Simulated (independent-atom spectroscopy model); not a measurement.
**VCo₂Ni: ion backscattering**

Material: VCo₂Ni, density 8.62 g/cm³ (from a DFT-relaxed cell). Simulated ion backscattering from a thin film (Rutherford cross sections with L'Ecuyer screening, mean atomic weights, no energy loss or resonances); ideal resolution, and atoms about as light as the ion give no peak.

Conditions: 2 MeV ⁴He ions, scattering angle 150°.

```
energy (keV)  assignment  relative intensity  kinematic factor  cross section (b/sr)
        1491           V                36.2            0.7454                 0.776
        1550          Ni                53.8            0.7750                  1.15
        1552          Co               100.0            0.7758                  1.07
```
